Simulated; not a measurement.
NaCuO₂ (space group C2/m)

```
CELL_PARAMETERS angstrom
      3.19414    -1.36463     0.00000
      3.19414     1.36463     0.00000
     -3.10738     0.00000     5.22237
ATOMIC_POSITIONS crystal
  Na 0.00000 0.00000 0.50000
  Cu 0.00000 0.00000 0.00000
  O  0.56812 0.56812 0.22702
  O  0.43188 0.43188 0.77298
```

The slice is a (100) plane (indices of the conventional cell) through the point (0.000, 0.000, 0.500) (fractional), spanned by u = [1 -1 0] and v = [001] in vectors of this cell: u (2.73 Å) and v (6.08 Å, at 90° to u). It covers one period; positions are fractions (u, v).

Calculation: r2SCAN (plane waves to 500 eV, PAW, scalar-relativistic). k mesh 13×13×7. Near the nuclei the fields are pseudised (PAW); where an atom keeps semicore shells as valence, they peak there. NaCuO2 is run without spin polarisation and with no Hubbard U. NaCuO2 was relaxed with its symmetry unable to fall.

**Question.** Predict the map of the electrostatic potential energy of an electron, from the cell's mean on the slice.

**Answer.** 
```
|xxxx+##+xxx|
|xxx-*%%*-xx|
|xx-*%@@%*-x|
|**#@@@@@@#*|
|%@@@%xx%@@@|
|@@@#xxxx#@@|
|%%%xxxxxx%%|
|:-=xxxxxx=-|
|xx :xxxx: x|
|xxx -xx- xx|
|xxxx:++:xxx|
|xxxx ** xxx|
|xxxx:++:xxx|
|xxx -xx- xx|
|xx :xxxx: x|
|:-=xxxxxx=-|
|%%%xxxxxx%%|
|@@@#xxxx#@@|
|%@@@%xx%@@@|
|**#@@@@@@#*|
|xx-*%@@%*-x|
|xxx-*%%*-xx|
|xxxx+##+xxx|
|xxxx=**=xxx|
```
Scale: ten equal steps from -2.00 (start of ' ') to 6.78 (end of '@'), in the order ' .:-=+*#%@'. Values: electrostatic potential energy of an electron, from the cell's mean, in eV. The map has 11 points along u (one character each, u = 0 at the left) and 24 along v (v = 0 in the bottom row). Points within 0.8 Å of a nucleus are blanked (x), as the pseudised field means little there. Values under -2 eV are set to -2. The zero, the cell's mean, hangs on the PAW cores.
